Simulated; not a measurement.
KF (rock salt, Fm-3m) under volume change, the unnamed program at the PBEsol level (PAW), scaled uniformly.

```
V (Å³/atom)  E − E(relaxed) (meV/atom)  P (GPa)  gap on the k-mesh (eV)
-----------  -------------------------  -------  ----------------------
16.998                            18.8     3.95                    6.66
17.558                             7.8     2.39                    6.48
18.118                             1.9     1.09                    6.31
18.679                             0.0     0.00                    6.15
19.239                             1.7    -0.91                    6.00
19.799                             6.2    -1.67                    5.87
20.360                            13.2    -2.31                    5.74
```

### Question
What does a third-order Birch–Murnaghan fit give for V₀, B₀ and B′?

### Answer
V₀ = 18.68 Å³/atom, B₀ = 33.2 GPa, B′ = 5.0.

### Question
How does the gap respond to pressure near equilibrium?

### Answer
dE_g/d ln V ≈ -5.1 eV, so dE_g/dP = −(dE_g/d ln V)/B₀ ≈ 150 meV/GPa (for the gap sampled on this mesh).

The cell was relaxed with PBEsol under the symmetry of its start.

Potentials: the later of the program's two PAW sets.
